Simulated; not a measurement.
Input:

Input:
```yaml
crystal:
  lattice:
    - [0.0, 3.616823864, 3.616823864]
    - [3.616823864, 0.0, 3.616823864]
    - [3.616823864, 3.616823864, 0.0]
  atoms:
    - { symbol: Bi, position: [0.0, 0.0, 0.0] }
    - { symbol: Bi, position: [0.25, 0.25, 0.25] }
kpoints:
  mp_grid: { grid: [10, 10, 10] }
  band_path:
    path:
      - [[0.0, 0.0, 0.0], [0.5, 0.0, 0.5], [0.625, 0.25, 0.625]]  # Γ-X-U
      - [[0.375, 0.375, 0.75], [0.0, 0.0, 0.0], [0.5, 0.5, 0.5], [0.5, 0.25, 0.75], [0.5, 0.0, 0.5]]  # K-Γ-L-W-X
    npoints: 18
hamiltonian:
  xc: r2scan
  pseudopotentials: { kind: paw }
scf:
  n_extra_bands: 8
  convergence: { dr2_threshold: 0.0000000001 }
  occupations: { method: gaussian, width: 0.1 }
checkpoint: { write: metal.run }
output:
  forces: true
  stress: true
  eigenvalues: true
  cutoff_correction: 700 eV
  dos:
    e_range: [-15.0, 12.0]
    de: 0.05
    nscf_kmesh: { grid: [15, 15, 15] }
    projected: { site_lists: { cell: [Bi] } }
```

Output (shortened):

```
Pseudopotential: Bi, paw, valence charge 15
Functional definition: r2SCAN
Crystal: 2 atoms, lattice volume = 94.626 Å³
Basis set: ecut = 500 eV, 2421 PW (Γ), exchange–correlation on 160×160×160 points (64 copies of the dense FFT grid, shifted against one another)
Bands: 23, of which v1, the nominal top of the filled ones, is band 15 counted from 1 (14 counted from 0)
Symmetry: 48 space group operations
Space group: Fd-3m (ITA 227), of the structure as read, at distance tolerance 4.6e-5 Å
k-points: 47 of 1000
SCF iter   1: F=—  HF=-24821.618049 eV  |F-HF|=—  |Δ(HF+E_count)|=         —  Δρ=2.74e-3  dr2=6.12e-3  dr2_τ=6.31e-4  ethr=1.77e-3  ⟨swp⟩=7.6  Hψ=5787  notcnv=0  defer=25
preconditioner: auto → LDOS
SCF iter   2: F=—  HF=-24821.621801 eV  |F-HF|=—  |Δ(HF+E_count)|=   3.75e-3  Δρ=1.12e-3  dr2=9.64e-4  dr2_τ=1.29e-5  ethr=2.04e-5  ⟨swp⟩=2.3  Hψ=2449  notcnv=0  defer=98
SCF iter   3: F=—  HF=-24821.621484 eV  |F-HF|=—  |Δ(HF+E_count)|=   3.17e-4  Δρ=3.39e-4  dr2=1.25e-4  dr2_τ=2.19e-6  ethr=3.21e-6  ⟨swp⟩=2.0  Hψ=1687  notcnv=0  defer=98
SCF iter   4: F=—  HF=-24821.621472 eV  |F-HF|=—  |Δ(HF+E_count)|=   1.17e-5  Δρ=7.30e-5  dr2=1.01e-5  dr2_τ=1.16e-7  ethr=4.15e-7  ⟨swp⟩=3.0  Hψ=1693  notcnv=0  defer=98
SCF iter   5: F=—  HF=-24821.621480 eV  |F-HF|=—  |Δ(HF+E_count)|=   7.83e-6  Δρ=1.14e-5  dr2=2.91e-7  dr2_τ=3.87e-9  ethr=3.36e-8  ⟨swp⟩=2.9  Hψ=1676  notcnv=0  defer=98
SCF iter   6: F=—  HF=-24821.621473 eV  |F-HF|=—  |Δ(HF+E_count)|=   6.89e-6  Δρ=9.98e-7  dr2=1.26e-9  dr2_τ=6.25e-11  ethr=9.71e-10  ⟨swp⟩=2.9  Hψ=1700  notcnv=0  defer=98
SCF iter   7: F=-24821.621473 eV  HF=-24821.621473 eV  |F-HF|=3.64e-11  |Δ(HF+E_count)|=  8.04e-10  Δρ=1.12e-7  dr2=1.04e-11  dr2_τ=3.82e-13  ethr=1.00e-12  ⟨swp⟩=12.0  Hψ=6636  notcnv=0
SCF 1 converged in 7 iterations: F = -24821.621473 eV  dr2 = 1.04e-11
NSCF: frozen V_eff on 110 k-points
NSCF: frozen V_eff on 120 k-points
SCF converged after 7 iterations
Free energy (F): -24821.621473 eV
Harris-Foulkes:  -24821.621473 eV  (|F-HF|=3.64e-11)
Internal energy: -24821.614577 eV  (E = F + TS)
E sigma→0 (E₀):  -24821.618025 eV
Entropy (-TS):   -0.006896 eV (-3.448 meV/atom)
Estimated correction to a cutoff of 700 eV: -0.001595 eV
Fermi energy:    6.105727 eV
--- Per-component energies (eV) ---
  E_band       = -342.467217
  E_kinetic    = 601.518201
  E_local      = -3767.508234  (includes V_loc(G=0)·N_el)
  E_nonlocal   = 1121.240014
  E_hartree    = 1291.465718
  E_xc         = -280.140370
  E_vxc        = -311.415463  (∫ρ·V_xc dr)
  E_paw        = -21377.216362  (= ΣΔE_a)
  E_vpaw       = -591.314595  (= ΣTr[D̂ρ^β])
  E_aug_tail   = -0.000569  (compensation charges beyond the density's cutoff)
  E_vtau       = 22.082141  (kinetic-family band-sum trace: ∫τ·v_τ [+ j·A + Jᵃ·Aᵃ] dr)
  E_ewald      = -2412.724068
  E_core_change = 1.751094  (= ΣΔE_core)
  E_smearing   = -0.006896  (= −TS)
  E_closure    =  0.000000  (closes the sum)
  Σ components = -24821.621473   (vs F -24821.621473, Δ=0.00e0)
  [band-id]    e_kinetic+e_local+e_nonlocal+2·e_hartree+e_vxc+e_vpaw+e_augmentation_tail+e_vtau = -342.467071   (vs E_band -342.467217, Δ=1.46e-4)
--- Forces (eV/Å), atoms counted from 1 ---
  atom   1  Bi     0.00000000     0.00000000     0.00000000
  atom   2  Bi     0.00000000     0.00000000     0.00000000
  max |Σ_I F_I| component: 1.30e-16 eV/Å
--- Stress (GPa, compression-positive) ---
       -0.000588       0.000000       0.000000
        0.000000      -0.000588       0.000000
        0.000000       0.000000      -0.000588
  P = ⅓ Tr σ = -0.0006 GPa (-0.006 kbar)
--- Band table (eV; the first three rows and the last of 47) ---
  k-point 0: bands = ["-17.4814", "-17.4814", "-17.4814", "-17.4358", "-17.4358", "-17.2498", "-17.2498", "-17.2399", "-17.2399", "-17.2399", "-6.9248", "-1.7906", "4.6784", "4.6784", "4.6784", "7.0391", "7.0391", "7.0391", "9.6974", "13.4780", "13.4780", "13.8971", "13.8971"]
  k-point 1: bands = ["-17.4854", "-17.4854", "-17.4797", "-17.4302", "-17.4302", "-17.2595", "-17.2595", "-17.2421", "-17.2313", "-17.2313", "-6.8599", "-1.9603", "4.5641", "4.5641", "4.5736", "7.1600", "7.1996", "7.1996", "10.1118", "12.9579", "12.9579", "13.5473", "14.6905"]
  k-point 2: bands = ["-17.4930", "-17.4930", "-17.4750", "-17.4187", "-17.4187", "-17.2720", "-17.2720", "-17.2481", "-17.2216", "-17.2216", "-6.6727", "-2.4038", "4.2904", "4.3174", "4.3174", "7.5531", "7.5531", "7.6619", "10.9700", "12.6117", "12.6117", "13.2089", "15.8791"]
  k-point 46: bands = ["-17.5232", "-17.5232", "-17.3911", "-17.3911", "-17.3447", "-17.3447", "-17.3180", "-17.3180", "-17.1881", "-17.1881", "-4.9091", "-4.9091", "2.7368", "2.7368", "6.6707", "6.6707", "9.3390", "9.3390", "12.6470", "12.6470", "14.7098", "14.7098", "17.1812"]
```

Cost: very roughly 50 core-seconds on shared cores.

The start of the workflow was typed in or built on a structure type; neither database checked (COD, Materials Project) lists it. It is not the phase usual at ambient conditions (space group No. 166). The cell was relaxed with r²SCAN under the symmetry of its start. At this level the phase is mechanically unstable. Scalar-relativistic: spin–orbit coupling is off unless named, which matters more the heavier the elements.

Potentials: the later of the program's two PAW sets.

The program is a plane-wave DFT code.
